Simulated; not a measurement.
CsICl₂ (space group R-3m)

```
CsICl2
1.0
    3.10801     1.79441     4.10996
   -3.10801     1.79441     4.10996
    0.00000    -3.58882     4.10996
Cs I Cl
1 1 2
Direct
  0.00000   0.00000   0.00000
  0.50000   0.50000   0.50000
  0.70618   0.70618   0.70618
  0.29382   0.29382   0.29382
```

Two coordinates are scanned: the volume, and the ratio of the stretch along z (the conventional c axis) to the stretch across it. Atoms keep their fractional coordinates.

These are PBEsol (plane waves to 420 eV, PAW, scalar-relativistic) values and carry that method's errors. k mesh 7×7×7 (Γ-centred), Fermi-Dirac smearing 0.05 eV. Compression counts positive. As the atoms are clamped, bonds stretch with the cell, which overstates energies and stresses. CsICl2 was relaxed with its symmetry unable to fall. Spin-orbit coupling is left out, though I is heavy.

At one point of the scan the stress tensor (GPa) is:

```
    1.3      0.0      0.0
    0.0      1.3      0.0
    0.0      0.0     -4.2
```

Task: Which point is it?
(A) V/V₀ = 1.080, (c/a)/(c/a)₀ = 1.080
(B) V/V₀ = 1.040, (c/a)/(c/a)₀ = 1.000
(C) V/V₀ = 0.960, (c/a)/(c/a)₀ = 1.080
(D) V/V₀ = 0.920, (c/a)/(c/a)₀ = 1.040

Result: C, V/V₀ = 0.960, (c/a)/(c/a)₀ = 1.080

(Under strain, the slope of the energy per volume gives the stress and its curvature an elastic modulus.)
